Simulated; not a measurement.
The elements of this relaxed trial crystal are hidden behind letters.

```
lattice vectors (Å)
   4.7438    0.0000    0.0000
  -2.3719    4.1082    0.0000
   0.0000    0.0000    2.8530
fractional positions
X 0.3333 0.6667 0.0000
Z 0.0000 0.0000 0.0000
Q 0.5056 0.4944 0.5000
Q 0.5056 0.0111 0.5000
Q 0.9889 0.4944 0.5000
```

Method: DFT PBE, scalar-relativistic, plane waves, PAW. Settings of the last relaxation (5-atom cell): 420 eV, 12×12×14 k points, Gaussian smearing of 0.10 eV, collinear spin.

```
Space group                                 : P-6m2 (No. 187)
Conventional cell                           : a = 4.744 Å, c = 2.853 Å
Volume per atom                             : 11.12 Å³
Density                                     : 3.83 g/cm³
Energy over the elements                    : −0.07 eV/atom
Gap on the 12×12×14 mesh of the 5-atom cell : 0 eV (a metal)
Net moment per atom                         : 1.14 μB
```

Energies are uncorrected and count from the elements' standard states at the same level.

Problem. X is an s-block element of period 3, Z is a d-block element of period 4 and Q is a p-block element of period 2. Which elements are they?

Solution. X = Mg, Z = Fe, Q = O, so the formula is MgFeO3. Density times volume gives a mean mass of 3.83 × 11.12/1.6605 = 25.6 u per atom, and this set has 25.6 u. Mg is surrounded by 6 O at 2.01 Å and 3 Fe at 2.74 Å; around Fe lie 3 Mg at 2.74 Å, 12 O at 2.77 Å and 2 Fe at 2.85 Å; O is surrounded by 2 Mg at 2.01 Å, 2 O at 2.29 Å, 2 O at 2.45 Å and 4 Fe at 2.77 Å. 

In such compounds of Fe a zero gap at this level may well be an artefact, since no Hubbard U is applied. The magnetic state reached may not be the lowest. A structure relaxed within its symmetry needn't be a true minimum. Another cell of MgFeO3 relaxed alike, in P-6m2, lies 0.50 eV/atom lower, so this cell isn't the stable form at this level.

Wall-clock times with 5 atoms in the input, where recorded: PBE single point, 9.3 s; PBE cell relaxation (3 runs), 92 s to 5.6 min each. They ran on one thread of Intel Xeon 6975P-C (Granite Rapids). Launch command: `dft run input.yaml --threads 1 --pin off --max-ram 2560MiB --backend cpu --events-out ev --progress --plain --runs-dir out`. This isn't a like-for-like benchmark. The hosts were shared, so the times are rough. The program was a development build.
